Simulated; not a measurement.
# A run on GaSb with Be replacing Ga

```yaml
crystal:
  lattice:
    - [0.0, 9.177, 9.177]
    - [9.177, 0.0, 9.177]
    - [9.177, 9.177, 0.0]
  atoms:
    - { symbol: Be, position: [0.0, 0.0, 0.0] }
    - { symbol: Ga, position: [0.0, 0.0, 0.3333333333] }
    - { symbol: Ga, position: [0.0, 0.0, 0.6666666667] }
    - { symbol: Ga, position: [0.0, 0.3333333333, 0.0] }
    - { symbol: Ga, position: [0.0, 0.3333333333, 0.3333333333] }
    - { symbol: Ga, position: [0.0, 0.3333333333, 0.6666666667] }
    - { symbol: Ga, position: [0.0, 0.6666666667, 0.0] }
    - { symbol: Ga, position: [0.0, 0.6666666667, 0.3333333333] }
    - { symbol: Ga, position: [0.0, 0.6666666667, 0.6666666667] }
    - { symbol: Ga, position: [0.3333333333, 0.0, 0.0] }
    - { symbol: Ga, position: [0.3333333333, 0.0, 0.3333333333] }
    - { symbol: Ga, position: [0.3333333333, 0.0, 0.6666666667] }
    - { symbol: Ga, position: [0.3333333333, 0.3333333333, 0.0] }
    - { symbol: Ga, position: [0.3333333333, 0.3333333333, 0.3333333333] }
    - { symbol: Ga, position: [0.3333333333, 0.3333333333, 0.6666666667] }
    - { symbol: Ga, position: [0.3333333333, 0.6666666667, 0.0] }
    - { symbol: Ga, position: [0.3333333333, 0.6666666667, 0.3333333333] }
    - { symbol: Ga, position: [0.3333333333, 0.6666666667, 0.6666666667] }
    - { symbol: Ga, position: [0.6666666667, 0.0, 0.0] }
    - { symbol: Ga, position: [0.6666666667, 0.0, 0.3333333333] }
    - { symbol: Ga, position: [0.6666666667, 0.0, 0.6666666667] }
    - { symbol: Ga, position: [0.6666666667, 0.3333333333, 0.0] }
    - { symbol: Ga, position: [0.6666666667, 0.3333333333, 0.3333333333] }
    - { symbol: Ga, position: [0.6666666667, 0.3333333333, 0.6666666667] }
    - { symbol: Ga, position: [0.6666666667, 0.6666666667, 0.0] }
    - { symbol: Ga, position: [0.6666666667, 0.6666666667, 0.3333333333] }
    - { symbol: Ga, position: [0.6666666667, 0.6666666667, 0.6666666667] }
    - { symbol: Sb, position: [0.0833333333, 0.0833333333, 0.0833333333] }
    - { symbol: Sb, position: [0.0833333333, 0.0833333333, 0.4166666667] }
    - { symbol: Sb, position: [0.0833333333, 0.0833333333, 0.75] }
    - { symbol: Sb, position: [0.0833333333, 0.4166666667, 0.0833333333] }
    - { symbol: Sb, position: [0.0833333333, 0.4166666667, 0.4166666667] }
    - { symbol: Sb, position: [0.0833333333, 0.4166666667, 0.75] }
    - { symbol: Sb, position: [0.0833333333, 0.75, 0.0833333333] }
    - { symbol: Sb, position: [0.0833333333, 0.75, 0.4166666667] }
    - { symbol: Sb, position: [0.0833333333, 0.75, 0.75] }
    - { symbol: Sb, position: [0.4166666667, 0.0833333333, 0.0833333333] }
    - { symbol: Sb, position: [0.4166666667, 0.0833333333, 0.4166666667] }
    - { symbol: Sb, position: [0.4166666667, 0.0833333333, 0.75] }
    - { symbol: Sb, position: [0.4166666667, 0.4166666667, 0.0833333333] }
    - { symbol: Sb, position: [0.4166666667, 0.4166666667, 0.4166666667] }
    - { symbol: Sb, position: [0.4166666667, 0.4166666667, 0.75] }
    - { symbol: Sb, position: [0.4166666667, 0.75, 0.0833333333] }
    - { symbol: Sb, position: [0.4166666667, 0.75, 0.4166666667] }
    - { symbol: Sb, position: [0.4166666667, 0.75, 0.75] }
    - { symbol: Sb, position: [0.75, 0.0833333333, 0.0833333333] }
    - { symbol: Sb, position: [0.75, 0.0833333333, 0.4166666667] }
    - { symbol: Sb, position: [0.75, 0.0833333333, 0.75] }
    - { symbol: Sb, position: [0.75, 0.4166666667, 0.0833333333] }
    - { symbol: Sb, position: [0.75, 0.4166666667, 0.4166666667] }
    - { symbol: Sb, position: [0.75, 0.4166666667, 0.75] }
    - { symbol: Sb, position: [0.75, 0.75, 0.0833333333] }
    - { symbol: Sb, position: [0.75, 0.75, 0.4166666667] }
    - { symbol: Sb, position: [0.75, 0.75, 0.75] }
total_charge: -1
kpoints:
  mp_grid: { grid: [2, 2, 2] }
scf:
  occupations: { method: fermi_dirac, width: 0.01 }
  max_iter: 80
hamiltonian:
  xc: lda+u
  pseudopotentials: { kind: paw }
output:
  forces: true
  stress: true
  populations: true
  efg:
    quadrupole_moments_barn: { Be: 0.05288, Ga: 0.107, Sb: -0.543 }
    contact_densities: true
```

```sh
dft run input.yaml --threads 4 --pin off --max-ram 8192MiB --backend cpu --events-out ev --progress --plain --runs-dir out
```

(1) Does this calculation finish, and if not, why?

Answers

(1) The program refused the input. The input holds an unknown functional. The program says:

```
Error: YAML parse error: error: line 68 column 7: hamiltonian.xc: unknown variant `lda+u`, expected one of `lda`, `lda-pw`, `pw92`, `pbe`, `pbesol`, `rpbe`, `revpbe`, `blyp`, `pbe0`, `revpbe0`, `b3lyp`, `b3lyp5`, `hse06`, `wpbeh`, `hiss`, `lc_wpbe`, `cam_b3lyp`, `hf`, `r2scan`, `r2scanh`, `r2scan0`, `r2scan50`
  --> <input>:68:7
   |
66 |   max_iter: 80
67 | hamiltonian:
68 |   xc: lda+u
   |       ^ hamiltonian.xc: unknown variant `lda+u`, expected one of `lda`, `lda-pw`, `pw92`, `pbe`, `pbesol`, `rpbe`, `revpbe`, `blyp`, `pbe0`, `revpbe0`, `b3lyp`, `b3lyp5`, `hse06`, `wpbeh`, `hiss`, `lc_wpbe`, `cam_b3lyp`, `hf`, `r2scan`, `r2scanh`, `r2scan0`, `r2scan50`
69 |   pseudopotentials: { kind: paw }
70 | output:
   |
```

Against a sound input the change was `hamiltonian.xc`: pbe → lda+u; `scf.max_iter`: not typed → 80.

With the sound settings the run converges and gives V_zz (10²¹ V/m²) Ga2 -1.12 (η 0.34), Ga5 0.25 (η 0.00), Ga9 0.24 (η 0.00), Ga15 -0.12 (η 0.98), Sb28 -13.33 (η 0.00), Sb29 -2.37 (η 0.61), among others; a site carries the number of its first atom in the input. The run isn't spin-polarised, and a state with spin may lie lower. The defect repeats with the cell of 54 atoms, so it feels its images: sites between two images don't show the values beside a lone defect, and zeros or small values of η there can come from the images' arrangement. A uniform background compensates the cell's charge. The defect cell has no gap above 0.1 eV on its mesh, so the values can hang on the smearing and the k-mesh. Without spin–orbit coupling (the program notes it for Sb) the gradients can shift by some per cent, and by up to a factor of two, as the program warns. With these PAW files V_zz is typically within 2 to 3 % of all-electron values, but misses above 10 % occur on Sb. The neighbours have not yet relaxed around the defect (largest force 1.1 eV/Å), so a real crystal will differ.
